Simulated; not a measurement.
Values for one crystal, relaxed and computed with DFT-r²SCAN with PAW potentials; other levels are named.

| Quantity | Result |
|---|---|
| Volume per atom | 13.52 Å³ |
| Electronic character | metallic (no gap) |
| Formation energy from the elements (no fitted shifts) | -0.64 eV/atom |
| Zone-centre stability | no imaginary mode at Γ |
| Highest zone-centre frequency | 389 cm⁻¹ |
| Pressure derivative B′ | 4.3 |
| Density of states at the Fermi level | 0.23 states/eV per atom (mean over ±0.08 eV) |

Q: Which of these materials gives this?
A. Al3Ni2, La2O3 or Ni2Al3 type
B. Al3Pt2, La2O3 or Ni2Al3 type
C. PrPb3, Cu3Au type
D. AgAu3, Cu3Au type

A: A, Al3Ni2, La2O3 or Ni2Al3 type

Space group P-3m1 (La2O3 or Ni2Al3 type). The first step of the workflow began from a Materials Project structure, measured or hypothetical; the Crystallography Open Database copy checked does not list it. Its standing as an ambient phase is unchecked. The r²SCAN relaxation kept the symmetry of its start. The run is not spin-polarised. As this level gives no gap, phonon frequencies hold no LO–TO term and depend on the k-mesh and smearing (Fermi–Dirac, 0.1 eV here). The references are the lowest solids computed at this level, not always the standard phases.

Potentials: the later of the program's two PAW sets.
